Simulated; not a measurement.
Y3Tl5, in the lowest among the structures calculated here: Cmcm (No. 63), oS32; a = 10.0300 Å, b = 8.1310 Å, c = 10.4656 Å, α = 90.00°, β = 90.00°, γ = 90.00°; Y 8e (0.204, 0.000, 0.000); Y 4c (0.000, 0.619, 0.250); Tl 8g (0.220, 0.292, 0.250); Tl 4c (0.000, 0.006, 0.250); Tl 8f (0.000, 0.305, 0.040). All values below come from r2SCAN (plane waves to 500 eV, PAW, scalar-relativistic). Element references, the lowest calculated here: Tl (P6₃/mmc), Y (P6₃/mmc).

Total energies (eV/atom, σ → 0; comparable only within this code, potentials and settings):

| phase | E (eV/atom) |
|---|---|
| Y3Tl5 (Cmcm) | -8609.437 |
| Tl (P6₃/mmc) | -11458.585 |
| Y (P6₃/mmc) | -3859.707 |

**Question.** What is the formation energy of this Cmcm form of Y3Tl5 from the elements?

**Answer.** E_f = -8609.437 − [3 × (-3859.707) + 5 × (-11458.585)] / 8 = -0.43 eV/atom (-3.5 eV per formula unit).

Static energies, no anion corrections, no zero-point energy. Values are rounded to 0.01 eV/atom. Spin-orbit coupling is missing from these energies, which matters for elements this heavy. The compounds carry no spin polarisation.
